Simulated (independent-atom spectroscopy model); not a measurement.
## X-ray reflectivity of MoSe₂ / Zr / InP

Model calculation of the specular X-ray reflectivity by Parratt recursion with Névot-Croce roughness and Henke factors; no beam divergence or background; θ is the grazing angle of incidence, not 2θ. Photon energy 8047.8 eV; layers from the top.

```csv
layer,density (g/cm³),thickness (nm),roughness of its top (nm)
MoSe₂,6.2,12.7,0.69
Zr,5.98,6.32,0.64
InP,4.81,substrate,0.71
```

```tsv
θ (°)	log₁₀ R
0.1	-0.01
0.15	-0.02
0.2	-0.03
0.25	-0.05
0.3	-0.10
0.35	-0.43
0.4	-1.29
0.45	-1.41
0.5	-1.64
0.55	-2.11
0.6	-2.25
0.65	-2.25
0.7	-2.49
0.75	-2.88
0.8	-2.97
0.85	-2.91
0.9	-3.05
0.95	-3.39
1	-3.60
1.05	-3.54
1.1	-3.59
1.15	-3.84
1.2	-4.12
1.25	-4.11
1.3	-4.09
1.35	-4.26
1.4	-4.59
1.45	-4.72
1.5	-4.63
1.55	-4.69
1.6	-4.94
1.65	-5.24
1.7	-5.25
1.75	-5.22
1.8	-5.36
1.85	-5.65
1.9	-5.81
1.95	-5.77
2	-5.82
2.05	-6.07
2.1	-6.38
2.15	-6.40
2.2	-6.36
2.25	-6.48
2.3	-6.77
2.35	-7.02
2.4	-7.02
2.45	-7.04
2.5	-7.24
2.55	-7.53
2.6	-7.64
2.65	-7.63
2.7	-7.75
2.75	-8.04
2.8	-8.31
2.85	-8.32
2.9	-8.33
2.95	-8.50
3	-8.82
```

The reflectivity stays below one half from 0.35° on. Away from its ends the grid shows 7 minima deeper than 0.02 in log₁₀ R, and log₁₀ R is -8.8 at 3°.
